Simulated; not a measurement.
Bi started on a Ba site and Ba started on a Zr site, 3.62 Å apart on the ideal sites in cubic perovskite BaZrO3, 40 atoms, charge 0

The calculation used DFT, PBEsol, PAW, plane waves.

Command:

```sh
dft run in.yaml --threads 4 --pin off --max-ram 61750MiB --runs-dir r --events-out ev --progress --plain --backend cuda --devices 0, --max-vram 37GiB
```

The input less its lattice and atoms (starting moments on atoms near the defect: 1 μB in all):

```yaml
crystal:
  symmetry: { detect: false }
kpoints:
  mp_grid: { grid: [1, 1, 1], shift: [0.25, 0.25, 0.25] }
hamiltonian:
  xc: pbesol
magnetization:
  spin_polarized: true
scf:
  occupations: { method: fermi_dirac, width: 0.01 }
relax:
  f_tol: 0.03
  max_steps: 80
  escape_saddle: false
  adjacent_minimum: "off"
output:
  forces: true
  eigenvalues: true
  populations: true
```

Start:

```
Ba Bi Zr O
1.0
     8.36196    0.00000    0.00000
     0.00000    8.36196    0.00000
     0.00000    0.00000    8.36196
Ba Bi Zr O
8 1 7 24
Direct
  0.99828 0.99492 0.00630
  0.00202 0.00174 0.50159
  0.99927 0.49951 0.99954
  0.00050 0.50012 0.49902
  0.50144 0.99647 0.00039
  0.50173 0.99909 0.50002
  0.50003 0.50084 0.99871
  0.24762 0.24859 0.24871
  0.50165 0.49956 0.50062
  0.25146 0.25135 0.74538
  0.24541 0.75234 0.24641
  0.24607 0.74757 0.74829
  0.74909 0.25209 0.25378
  0.74620 0.24853 0.75266
  0.75180 0.74776 0.25172
  0.75514 0.75276 0.75566
  0.24581 0.25181 0.99870
  0.25505 0.24986 0.50504
  0.24969 0.75230 0.99819
  0.25220 0.74932 0.49646
  0.75087 0.24790 0.99931
  0.75005 0.24870 0.49936
  0.75001 0.75008 0.99861
  0.74552 0.74399 0.50137
  0.00115 0.24961 0.24982
  0.00082 0.24713 0.75060
  0.00094 0.75072 0.24490
  0.00242 0.75133 0.74972
  0.50407 0.25160 0.24930
  0.50238 0.24967 0.75031
  0.50125 0.74787 0.24880
  0.50001 0.74985 0.75260
  0.25194 0.00181 0.24919
  0.25109 0.00387 0.74683
  0.25051 0.50005 0.25402
  0.25018 0.49855 0.75241
  0.74898 0.99996 0.24894
  0.74747 0.00064 0.75070
  0.75052 0.49969 0.24865
  0.75246 0.50246 0.74707
```

Steps:

| step | energy less the first (eV) | largest force component (eV/Å) |
| --- | --- | --- |
| start | 0.000 | 6.482 |
| 1 | -3.186 | 1.115 |
| 2 | -3.437 | 1.074 |
| 3 | -3.969 | 1.150 |
| 4 | -4.639 | 0.909 |
| 5 | -4.937 | 1.115 |
| 6 | -5.425 | 0.883 |
| 7 | -5.768 | 1.098 |
| 8 | -6.255 | 0.872 |
| 9 | -6.661 | 0.655 |
| 10 | -6.955 | 0.376 |
| 11 | -7.166 | 0.413 |
| 12 | -7.272 | 0.364 |
| 13 | -7.279 | 0.181 |
| 14 | -7.297 | 0.195 |
| 15 | -7.305 | 0.058 |
| 16 | -7.307 | 0.030 |

A structure on the way, about -6.26 eV from the start:

```
Ba Bi Zr O
1.0
     8.36196    0.00000    0.00000
     0.00000    8.36196    0.00000
     0.00000    0.00000    8.36196
Ba Bi Zr O
8 1 7 24
Direct
  0.98796 0.99828 0.98787
  0.98637 0.98784 0.50395
  0.98937 0.49663 0.98545
  0.98589 0.50317 0.50316
  0.50104 0.98571 0.99254
  0.50163 0.98364 0.50770
  0.49618 0.49790 0.98201
  0.24786 0.23680 0.25111
  0.46671 0.49497 0.46098
  0.24529 0.24426 0.74689
  0.24177 0.75016 0.24269
  0.24524 0.74473 0.74486
  0.74499 0.24454 0.24598
  0.74164 0.24576 0.74400
  0.74595 0.74423 0.24620
  0.74689 0.74571 0.74871
  0.22992 0.28113 0.97798
  0.32667 0.28668 0.52355
  0.24389 0.74484 0.99997
  0.24092 0.75699 0.50720
  0.75109 0.24536 0.99956
  0.73641 0.24071 0.50058
  0.75468 0.75469 0.99741
  0.76102 0.75851 0.50047
  0.97727 0.21634 0.25701
  0.99947 0.24927 0.72039
  0.99999 0.77355 0.24617
  0.99578 0.74459 0.75257
  0.51895 0.34101 0.25913
  0.50236 0.22678 0.77856
  0.50842 0.71301 0.24249
  0.50030 0.76272 0.76103
  0.32244 0.96924 0.27301
  0.23658 0.00068 0.74632
  0.25969 0.52442 0.30487
  0.24959 0.50294 0.74973
  0.71407 0.99954 0.24573
  0.76321 0.99583 0.75568
  0.79011 0.50126 0.24580
  0.75550 0.49762 0.76034
```

End:

```xyz
40
Lattice="8.3620 0.0000 0.0000 0.0000 8.3620 0.0000 0.0000 0.0000 8.3620" Properties=species:S:1:pos:R:3 pbc="T T T"
Ba    8.1664    8.2075    8.2316
Ba    8.2590    8.2642    4.2481
Ba    8.2196    4.2998    8.2629
Ba    8.2674    4.1319    4.2041
Ba    4.2835    8.2391    8.2932
Ba    4.2144    8.2579    4.1543
Ba    4.2229    4.2383    8.2352
Ba    1.9209    1.9215    1.7664
Bi    3.8727    3.8566    3.7583
Zr    2.0986    2.0382    6.1894
Zr    2.0741    6.2503    2.0835
Zr    2.0818    6.2933    6.2607
Zr    6.2810    2.0651    2.0781
Zr    6.2095    2.0762    6.2408
Zr    6.2574    6.1934    2.1028
Zr    6.2100    6.2160    6.2016
O     1.9687    2.9624    7.9878
O     2.6176    2.0399    4.2486
O     2.1524    6.0392    0.0116
O     1.9816    6.5808    4.2544
O     6.5393    2.0047    0.0245
O     5.8445    2.1831    4.2332
O     6.2185    6.3378    8.3604
O     6.4264    6.2687    4.1818
O     8.1220    1.9254    2.7305
O     8.3601    2.0838    6.0050
O     0.0293    6.5346    1.9982
O     8.3469    6.2437    6.3880
O     4.3056    2.6931    2.0097
O     4.1937    1.9399    6.6390
O     4.2487    5.7886    2.2387
O     4.1751    6.4200    6.2809
O     2.7676    8.0839    2.0155
O     1.9937    0.0336    6.6222
O     2.0191    4.2831    2.6726
O     2.1843    4.2139    5.9849
O     6.0128    8.3408    2.1208
O     6.3529    8.3395    6.2375
O     6.6585    4.1964    2.0068
O     6.2762    4.1722    6.3972
```

The run converged.

Time: 63 s of wall time on one NVIDIA H100 with 4 processor threads, on a host shared with other runs; peak host memory 1.4 GiB.

(1) How much energy did the relaxation gain, and which atom moved most?

The moment started at 1 μB and ended at 1.0 μB; no other spin state is shown. The one k point has no symmetry partners, which can distort the end along one axis.

## Answers

(1) 7.31 eV in 16 steps, from a start with small random displacements (the gain also holds any tilting of the ideal host); atom 17 (O) moved 0.93 Å, the median atom 0.26 Å (drift of the whole cell removed).
